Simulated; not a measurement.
**Formation energy of AcAs (antiNiAs structure)**

Method: PBEsol, scalar-relativistic; no spin polarisation; PAW, 600 eV, 8×8×4 k-mesh, Gaussian smearing of 0.05 eV. The datasets are the program's generated set soft_2.

The structure was built from a prototype; whether the compound forms in it isn't claimed.

It takes space group P6_3/mmc (No. 194, hexagonal). Conventional cell: a = 4.371 Å, b = 4.371 Å, c = 7.645 Å, α = 90.00°, β = 90.00°, γ = 120.00°. Around Ac (site symmetry -6m2) lie 6 As at 3.17 Å. Around As (site symmetry -3m) lie 6 Ac at 3.17 Å. (Neighbours are counted to 15 % beyond the shortest distance.)

The elements were computed in their standard states with the same datasets, cutoff and functional (metals past bismuth relaxed, though not below 94.5 % of their measured volumes, the rest of the way estimated from pressure and bulk modulus). Total energies depend on the potentials used, so only differences within one code and one set of settings carry meaning.

Energy of the relaxed cell (4 atoms, smearing extrapolated to zero): -41348.252 eV. Elements, in eV/atom: Ac -15858.377, As -4813.024.

Task: What is the formation energy?

Result: [-41348.252 − (2 × -15858.377 + 2 × -4813.024)] / 4 = -1.36 eV/atom, or -131 kJ per mole of atoms.

The value is for 0 K, without zero-point energy. A negative value shows stability against the elements alone, not against other compounds or structures.

Formal charges Ac³⁺, As³⁻ balance and leave closed shells on every ion, yet the run finds no gap: the anions' valence bands overlap the cations' empty bands by 0.3 eV on the mesh. Semilocal functionals make gaps too small, by up to about 1 eV in such compounds, so the real crystal may have a narrow gap or be a semimetal.

For elements this heavy, spin–orbit coupling would shift levels and gaps; it isn't included here.

Wall times with 4 atoms in the input, where recorded: PBEsol fixed-volume relaxation (4 runs), 19 to 25 s each; PBEsol single point, 28 s. They ran on 4 threads (processor not recorded). This isn't a like-for-like benchmark. The program was a development build.
